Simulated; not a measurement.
A starting guess for HfGe:

```xyz
4
Lattice="4.4619 0.0000 0.0000 -2.2309 3.8641 0.0000 0.0000 0.0000 6.2188" Properties=species:S:1:pos:R:3 pbc="T T T"
Hf     0.0000     0.0000     0.0000
Hf     0.0000     0.0000     3.1094
Ge     0.0000     2.5761     1.5547
Ge     2.2309     1.2880     4.6641
```

Question: What pressure does DFT-PBE with PAW potentials find here?

Answer: -12.6 GPa.

Question: Cell and atoms are relaxed under the start's symmetry. What changes?

Answer: The volume shrinks by 21.5 % and the energy changes by -472 meV/atom; space group P6_3/mmc. Structure at the end of this first relaxation, on a coarse k-mesh:
```xyz
4
Lattice="3.8193 0.0000 0.0000 -1.9097 3.3076 0.0000 0.0000 0.0000 6.6630" Properties=species:S:1:pos:R:3 pbc="T T T"
Hf     0.0000     0.0000     0.0000
Hf     0.0000     0.0000     3.3315
Ge     0.0000     2.2051     1.6657
Ge     1.9097     1.1025     4.9972
```

The cell is a constructed one: a structure type filled with these elements; neither database checked (COD, Materials Project) lists it. Its standing as an ambient phase is unchecked. The cell was relaxed with PBE under the symmetry of its start; whether a distortion lowers the energy is not shown. The run is not spin-polarised. Spin–orbit coupling is left out wherever it is not named.

Potentials: the later of the program's two PAW sets.
